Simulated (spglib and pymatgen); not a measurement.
Simulated powder pattern, Cu Kα1, λ = 1.54056 Å (kinematic, ideal powder, no thermal factors, no anomalous dispersion; the 14 strongest lines at most, above 1 %, up to 2θ = 90°):

```csv
2θ (°),I/Imax (%)
22.96,6.6
32.70,5.9
40.33,100
46.92,48
52.86,3.6
58.36,2.7
68.53,30
73.33,1.9
78.02,1.3
82.63,37
87.19,11
```

Question: Pick the candidate that matches the pattern.
A) TaRh3, Pm-3m (No. 221), a = b = c = 3.8698 Å, α = β = γ = 90.00°
B) TaAs, I4₁md (No. 109), a = b = 3.4436 Å, c = 11.7359 Å, α = β = γ = 90.00°
C) TaC, Fm-3m (No. 225), a = b = c = 4.4678 Å, α = β = γ = 90.00°
D) TaN, P-6m2 (No. 187), a = b = 2.9399 Å, c = 2.8902 Å, α = β = 90.00°, γ = 120.00°

Answer: A, TaRh3, Pm-3m (No. 221), a = b = c = 3.8698 Å, α = β = γ = 90.00°

Other candidates: TaC, DFT-relaxed, Materials Project mp-1086; TaN, DFT-relaxed, Materials Project mp-1459; TaAs, DFT-relaxed, Materials Project mp-1936.

Structure: Materials Project mp-1020, relaxed with DFT. (spglib and pymatgen; tolerance 0.01 Å.)
